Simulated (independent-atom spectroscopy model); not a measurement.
Model calculation of the angle-resolved photoelectron peak ratio of a uniform film on a substrate, with effective attenuation lengths from TPP-2M inelastic mean free paths (nominal band gaps) corrected for elastic scattering by the single-scattering albedo, Dirac-Hartree-Slater cross sections, magic-angle geometry in the dipole approximation. Angles are from the surface normal. Film NiO (6.19 g/cm³) on SiO₂ (2.2 g/cm³), photon energy 1486.7 eV, peaks Ni 2p3/2 (film) and Si 2s (substrate).

Attenuation lengths: 1.05 nm for the film peak in the film, 1.99 nm for the substrate peak in the film and 3.46 nm in the substrate.

Question: The model is R = R∞·[1 − exp(−d/(L_f cos θ))]/exp(−d/(L_s cos θ)), with L_f and L_s the lengths of the film and substrate peaks in the film, and R∞ = 10.20 the ratio of the two bulk signals. How thick is the film?

```csv
emission angle (°),film/substrate ratio
0,34.5
10,35.3
20,38.0
30,43.5
40,54.0
45,62.8
50,76.3
55,98.3
```

Answer: d = 2.6 nm. At normal emission 1 − exp(−d/L_f) = 0.915 and exp(−d/L_s) = 0.271, which gives R ≈ 34.5.
